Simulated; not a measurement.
A starting guess for Ru:

```yaml
crystal:
  lattice:
    - [-1.50002, 1.50002, 1.50002]
    - [1.50002, -1.50002, 1.50002]
    - [1.50002, 1.50002, -1.50002]
  atoms:
    - { symbol: Ru, position: [0.00000, 0.00000, 0.00000] }
```

Question: What pressure does the unnamed program at the PBE level (PAW) find here?

Answer: 16.7 GPa.

Question: Cell and atoms are relaxed under the start's symmetry. What changes?

Answer: The volume grows by 5.4 % and the energy changes by -36 meV/atom; space group Im-3m. Structure at the end of this first relaxation, on a 15×15×15 k-mesh:
```yaml
crystal:
  lattice:
    - [-1.52635, 1.52635, 1.52635]
    - [1.52635, -1.52635, 1.52635]
    - [1.52635, 1.52635, -1.52635]
  atoms:
    - { symbol: Ru, position: [0.00000, 0.00000, 0.00000] }
```

The start of the workflow was typed in or built on a structure type; neither database checked (COD, Materials Project) lists it. It is not the phase usual at ambient conditions (space group No. 194). Symmetry was held in the PBE relaxation; whether a distortion lowers the energy is not shown. No spin polarisation was allowed.

Potentials: the earlier of the program's two PAW sets.
